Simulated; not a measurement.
# CoSi₂, first-principles data

CoSi2:
```cif
data_Co4Si8
_chemical_formula_sum 'Si8 Co4'
_space_group_name_H-M_alt 'Cmcm'
_space_group_IT_number 63
_space_group_name_Hall '-C 2c 2'
_cell_length_a 3.28424
_cell_length_b 11.06251
_cell_length_c 3.97432
_cell_angle_alpha 90.000
_cell_angle_beta 90.000
_cell_angle_gamma 90.000
loop_
_atom_site_label
_atom_site_type_symbol
_atom_site_symmetry_multiplicity
_atom_site_Wyckoff_symbol
_atom_site_fract_x
_atom_site_fract_y
_atom_site_fract_z
_atom_site_occupancy
Si1 Si 4 c 0.00000 0.06570 0.75000 1
Si2 Si 4 c 0.00000 0.26407 0.25000 1
Co1 Co 4 c 0.00000 0.60270 0.25000 1
```
(The calculation used a cell of 6 atoms; values per cell refer to that cell.)

Space group Cmcm (No. 63); conventional cell a = 3.284 Å, b = 11.063 Å, c = 3.974 Å, α = β = γ = 90.00°.

Method: plane-wave PAW PBE. Geometry: relaxed at this level of theory. Other levels are named where they apply.

### Cell and energy

* **Volume per atom**: 12.03 Å³
* **Density**: 5.29 g/cm³
* **Formation energy from the elements (no fitted shifts)**: -0.028 eV/atom

### Electronic structure

Electronic character: metallic (no gap)
Density of states at the Fermi level: 0.74 states/eV per atom (mean over ±0.08 eV)

### Magnetism

* **Magnetic order**: non-magnetic (starting moments vanished)

A made-up cell: these elements were put on the sites of a structure type; neither database checked (COD, Materials Project) lists it. It is not the phase usual at ambient conditions (space group No. 225). The PBE relaxation kept the symmetry of its start; whether a distortion lowers the energy is not shown. The workflow began spin-polarised and lost its moments. The references are the lowest solids computed at this level, not always the standard phases.

Potentials: the later of the program's two PAW sets.
